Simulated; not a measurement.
LiCl (rock salt, Fm-3m) under volume change, plane-wave PAW r²SCAN, scaled uniformly.

```json
[
 {"V (Å³/atom)": "15.198", "E − E(relaxed) (meV/atom)": "17.4", "P (GPa)": "4.04", "gap on the k-mesh (eV)": "7.69"},
 {"V (Å³/atom)": "15.699", "E − E(relaxed) (meV/atom)": "7.3", "P (GPa)": "2.47", "gap on the k-mesh (eV)": "7.65"},
 {"V (Å³/atom)": "16.200", "E − E(relaxed) (meV/atom)": "1.7", "P (GPa)": "1.14", "gap on the k-mesh (eV)": "7.49"},
 {"V (Å³/atom)": "16.701", "E − E(relaxed) (meV/atom)": "0.0", "P (GPa)": "0.00", "gap on the k-mesh (eV)": "7.29"},
 {"V (Å³/atom)": "17.202", "E − E(relaxed) (meV/atom)": "1.5", "P (GPa)": "-0.96", "gap on the k-mesh (eV)": "7.11"},
 {"V (Å³/atom)": "17.703", "E − E(relaxed) (meV/atom)": "5.9", "P (GPa)": "-1.78", "gap on the k-mesh (eV)": "6.94"},
 {"V (Å³/atom)": "18.205", "E − E(relaxed) (meV/atom)": "12.5", "P (GPa)": "-2.48", "gap on the k-mesh (eV)": "6.78"}
]
```

Problem. What does a third-order Birch–Murnaghan fit give for V₀, B₀ and B′?

Solution. V₀ = 16.70 Å³/atom, B₀ = 34.8 GPa, B′ = 4.4.

The r²SCAN relaxation kept the symmetry of its start; phonons on a q-mesh show no instability.

Potentials: the later of the program's two PAW sets.
